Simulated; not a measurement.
Co3S4 in space group Fd-3m (No. 227; Co on 16d, Co on 8a, S on 32e), r²SCAN in a plane-wave PAW code, all energies at zero smearing, with the estimated change up to a 700 eV cutoff added, with one set of potentials and settings (totals compare only within such a set). Cell of 14 atoms (6 Co, 8 S): -38043.440 eV.

| element | reference phase | E (eV/atom) |
|---|---|---|
| Co | Fm-3m, 1 atoms in the cell, spin-polarised | -5131.5563 |
| S | P2/c, 32 atoms in the cell | -905.8150 |

Formation energy per atom, worked out: (-38043.440 − 6×(-5131.5563) − 8×(-905.8150))/14 = -0.542 eV/atom (-52 kJ per mol of atoms), at 0 K, without zero-point energy or fitted corrections.

The workflow started from a Materials Project entry (that database holds measured and hypothetical structures alike); the Crystallography Open Database files this formula in space group No. 227, but the cells were not matched. Whether it is the stable phase at ambient conditions was not checked. The r²SCAN relaxation kept the symmetry of its start, as lowered by the spin order; whether a distortion lowers the energy is not shown. Spin order of the final state: antiferromagnetic, chosen from 2 collinear starts compared on coarse meshes (ties went to the first, and starts can fall back to one state), not a proven ground state. Other orbital occupations within this spin state were not tried. No Hubbard U is applied. The references are the lowest solids computed at this level, not always the standard phases.

Potentials: the earlier of the program's two PAW sets.
